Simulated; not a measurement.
# CsCl-type PaAg

Level of theory: DFT, PBE+U (U_eff = 3 eV on Pa 5f), scalar-relativistic, collinear spin; plane waves to 420 eV with PAW datasets, 6×6×6 k-mesh, Gaussian smearing of 0.05 eV. The datasets are the program's generated set soft_2.

```xyz
2
Lattice="3.7135 0.0000 0.0000 0.0000 3.7135 0.0000 0.0000 0.0000 3.7135" Properties=species:S:1:pos:R:3 pbc="T T T"
Pa    0.0000    0.0000    0.0000
Ag    1.8567    1.8567    1.8567
```

The cell came from substitution into a structure type; no database entry of this phase was matched, which doesn't show that none exists.

Starting moments: Pa 1.3 μB on each such atom, all parallel.

Two runs on this cell, alike but for how the open shells were started and searched, both converged. The ends of their outputs, energies left out:

Run A:

```
Magnetization: 1.7531 μB (16.8766 up, 15.1234 down)
Absolute magnetization: 1.7982 μB (∫|ρ↑−ρ↓|, with the PAW one-centre terms)
Per-site moments (μB) at R_I (Å): [(1.32251, 1.32659), (0.00857, 1.32659)]
Entropy (-TS):   -0.006016 eV (-3.008 meV/atom)
Fermi energy:    15.699569 eV
--- Stress (GPa, compression-positive) ---
       -1.870071       0.000000       0.000000
        0.000000      -1.870071       0.000000
        0.000000       0.000000      -1.870071
  P = ⅓ Tr σ = -1.8701 GPa (-18.701 kbar)
--- Löwdin populations: 2 sites ---
  site symbol       q [e]    m [muB]
     0     Pa     13.4854     1.7702
     1     Ag     18.4192    -0.0081
--- Occupation matrices: 1 shell (run DFT+U table (all-electron-ortho-atomic); ε = 1.57e-3) ---
  Pa0 f_5F up     Tr n = 1.2700  λ = 0.024 0.031 0.031 0.031 0.384 0.384 0.384  [xyz 1.00 (A2u 1.00) A2u(1.00) | 3× z(x2-y2) 0.33 (T2u 1.00) T2u(1.00) | 3× z3 0.33 (T1u 1.00) T1u(1.00)]
  Pa0 f_5F dn     Tr n = 0.1444  λ = 0.014 0.014 0.014 0.020 0.028 0.028 0.028  [3× z3 0.33 (T1u 1.00) T1u(1.00) | xyz 1.00 (A2u 1.00) A2u(1.00) | 3× z(x2-y2) 0.33 (T2u 1.00) T2u(1.00)]
```

Run B:

```
Magnetization: 1.6628 μB (16.8314 up, 15.1686 down)
Absolute magnetization: 1.6816 μB (∫|ρ↑−ρ↓|, with the PAW one-centre terms)
Per-site moments (μB) at R_I (Å): [(1.24048, 1.32659), (0.04472, 1.32659)]
Entropy (-TS):   -0.001882 eV (-0.941 meV/atom)
Fermi energy:    15.735859 eV
--- Stress (GPa, compression-positive) ---
        0.212534      -0.208427       0.208427
       -0.208427       0.212534       0.208427
        0.208427       0.208427       0.212534
  P = ⅓ Tr σ = 0.2125 GPa (2.125 kbar)
--- Löwdin populations: 2 sites ---
  site symbol       q [e]    m [muB]
     0     Pa     13.4770     1.6457
     1     Ag     18.4243     0.0191
--- Occupation matrices: 1 shell (run DFT+U table (all-electron-ortho-atomic); ε = 7.96e-4) ---
  Pa0 f_5F up     Tr n = 1.1655  λ = 0.025 0.030 0.030 0.032 0.038 0.038 0.972  [xyz 0.99 (A2u 0.99) A2u(0.99) | 2× z3 0.30 (T1u 0.90) T1u(0.90) | z(x2-y2) 0.33 (T2u 1.00) T2u(1.00) | 2× z(x2-y2) 0.30 (T2u 0.90) T2u(0.90) | z3 0.33 (T1u 0.99) T1u(0.99)]
  Pa0 f_5F dn     Tr n = 0.1534  λ = 0.013 0.015 0.015 0.023 0.028 0.029 0.029  [z3 0.33 (T1u 1.00) T1u(1.00) | 2× z3 0.33 (T1u 1.00) T1u(1.00) | xyz 1.00 (A2u 1.00) A2u(1.00) | z(x2-y2) 0.33 (T2u 1.00) T2u(1.00) | 2× z(x2-y2) 0.33 (T2u 1.00) T2u(1.00)]
```

Problem. Which run ended in a state above the other, and by how much?

Solution. Run A, by 339 meV/atom. The Hubbard penalty (U/2) Σ λ(1 − λ), summed over the shells' natural occupations, is 1.45 eV in it and 0.55 eV in the other, beside a total difference of 0.68 eV a cell: fractional occupations explain most of it. In the program's symmetry labels (of the site's group or the nearest higher one, in the neighbours' frame), the partly filled channel of Pa holds 1.2 in T1u in the higher state and 1.0 in T1u in the lower.

Problem. How was each started, and what does that suggest?

Solution. The higher one: from atoms, symmetry kept, no search for lower states. The lower one: carried from the relaxation. That state was reached by 3 of 4 converged starts: carried from the relaxation; from atoms, default search; from atoms, wider search. Convergence alone doesn't show that the lowest state was found, so several starts are run and the lowest energy is kept. Here keeping the full symmetry without a search trapped the shell.

λ are the eigenvalues of the shell's occupation matrix; the brackets give the leading real orbital and the representation of each set, with weights.

 Spin–orbit coupling, which matters for such heavy elements, is left out. The order of the orbitals lowers the symmetry, along an axis that is one of several equivalent ones. Site moments are of spin, integrated over atomic spheres. A U this large suits insulating oxides and halides; in metallic or weakly ionic compounds it tends to overlocalise the f shell and to swell the cell, often by several per cent. Moments, order and f weight that it makes in a metal aren't predictions. The k-mesh is coarse, so small energy differences aren't converged.

Cost: 4 of the runs behind this (inputs of 2 atoms) took 16 s to 8.8 min of wall time each, on 2 threads (processor not recorded). The program was a development build.
